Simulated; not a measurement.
**Phonons of RaPtSb (space group P-6m2, from a cell of BaSbPt)**

Method: PBEsol, scalar-relativistic; no spin polarisation; PAW, 600 eV, Gaussian smearing of 0.15 eV; PAW files: the program's generated set soft_2.

```cif
data_structure
_symmetry_space_group_name_H-M 'P 1'
_symmetry_Int_Tables_number 1
_cell_length_a 4.5532
_cell_length_b 4.5532
_cell_length_c 5.0667
_cell_angle_alpha 90.000
_cell_angle_beta 90.000
_cell_angle_gamma 120.000
_cell_volume 90.97
loop_
_atom_site_label
_atom_site_type_symbol
_atom_site_fract_x
_atom_site_fract_y
_atom_site_fract_z
_atom_site_occupancy
Ra1 Ra 0.00000 0.00000 0.00000 1
Pt1 Pt 0.33333 0.66667 0.50000 1
Sb1 Sb 0.66667 0.33333 0.50000 1
```

The structure was built from a prototype; whether the compound forms in it isn't claimed.

Force constants come from finite displacements in a 2×2×2 supercell (the unit cell's 8×8×8 k-mesh, folded to it); the long-range dipole term is not included. Masses typed (u): Ra 226.0. Points in reciprocal vectors of this cell: Γ = (0.000, 0.000, 0.000), M = (0.500, 0.000, 0.000), K = (0.333, 0.333, 0.000), A = (0.000, 0.000, 0.500), L = (0.500, 0.000, 0.500), H = (0.333, 0.333, 0.500).

Question: Is the structure dynamically stable along this path, and where does the spectrum end?

Answer: Yes: no branch is imaginary beyond numerical noise. The highest frequency is 180 cm⁻¹, at H. Points that don't fit the supercell are interpolated. The lowest branch at H is only 19 cm⁻¹, so the structure is close to an instability there.

Frequencies at the named points (cm⁻¹, imaginary ones negative):
| point | ω (cm⁻¹) |
| --- | --- |
| Γ | 0 0 0 44 63 63 100 179 179 |
| M | 26 35 48 61 68 70 102 162 175 |
| K | 43 49 52 58 62 64 100 159 177 |
| A | 43 43 43 47 47 71 80 179 179 |
| L | 29 48 48 54 59 83 101 163 176 |
| H | 19 31 46 63 77 80 102 156 180 |

Question: What does the harmonic approximation give for the vibrational free energy, entropy and heat capacity?

Answer: Zero-point energy 15.4 meV/atom.
```csv
T (K),F_vib (meV/atom),S (J/K per mole of atoms),C_V (J/K per mole of atoms)
100,2.0,26.8,21.6
200,-34.9,42.8,24.0
300,-84.6,52.6,24.5
400,-143.0,59.7,24.7
500,-207.8,65.2,24.8
600,-277.8,69.7,24.8
700,-352.1,73.6,24.9
800,-430.1,76.9,24.9
900,-511.4,79.8,24.9
1000,-595.5,82.4,24.9
```

The highest mode, 180 cm⁻¹, is worth 260 K. At 300 K the heat capacity has reached 98 % of the classical limit 3R = 24.9 J/K per mole of atoms, since all modes lie under k_BT.

The crystal is a metal or nearly so; low and unstable modes depend on mesh and smearing.

It ran for 22 min on 4 threads of Arm Neoverse V2 (shared host), peak memory 7.4 GiB.

No spin–orbit coupling, a notable omission for heavy elements.
